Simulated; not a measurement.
Ti3Cl2N2:
```yaml
crystal:
  lattice:
    - [3.18762, 0.00000, 0.00000]
    - [-1.59381, 2.76056, 0.00000]
    - [0.00000, 0.00000, 42.00000]
  atoms:
    - { symbol: Cl, position: [0.00000, 0.00000, 0.40735] }
    - { symbol: Ti, position: [0.33333, 0.66667, 0.44854] }
    - { symbol: N, position: [0.66667, 0.33333, 0.47035] }
    - { symbol: Ti, position: [0.00000, 0.00000, 0.50000] }
    - { symbol: N, position: [0.33333, 0.66667, 0.52965] }
    - { symbol: Ti, position: [0.66667, 0.33333, 0.55146] }
    - { symbol: Cl, position: [0.00000, 0.00000, 0.59265] }
```
Free-standing layer in the xy plane with vacuum along z and no interaction between images.

Relaxed with PBE.

Question: Tabulate the total density of states from the unnamed program at the PBE level (PAW).

Answer: States/eV per cell of 7 atoms, means over 0.25 eV bins, energy of the bin centre from the Fermi level.

```
E (eV)  total
------  -----
-7.85    0.26
-7.60    1.37
-7.35    2.23
-7.10    3.45
-6.85    5.38
-6.60    8.36
-6.35    4.05
-6.10    4.49
-5.85    3.64
-5.60    8.10
-5.35   11.08
-5.10    7.37
-4.85    8.44
-4.60   10.85
-4.35    4.94
-4.10    4.82
-3.85    3.17
-3.60    1.83
-3.35    1.37
-3.10    0.68
-2.85    0.12
-2.60    0.51
-2.35    0.90
-2.10    1.04
-1.85    1.18
-1.60    1.38
-1.35    1.60
-1.10    1.44
-0.85    2.07
-0.60    1.59
-0.35    1.80
-0.10    2.76
0.15     4.44
0.40     6.68
0.65     8.42
0.90     7.90
1.15     6.06
1.40     2.75
1.65     6.82
1.90     9.26
2.15     9.95
2.40     4.77
2.65     7.43
2.90    11.30
3.15     1.94
3.40     3.94
3.65     5.97
3.90     2.84
```

Space group P-3m1 (M3X2T2 MXene-type). The layer was typed in or built on a layer type; whether it exists free-standing was not checked. The PBE relaxation kept the symmetry of its start; its stability against distortions is not shown here. The run is not spin-polarised. Without spin polarisation and U, an open-shell compound can come out a false metal.

Potentials: the later of the program's two PAW sets.
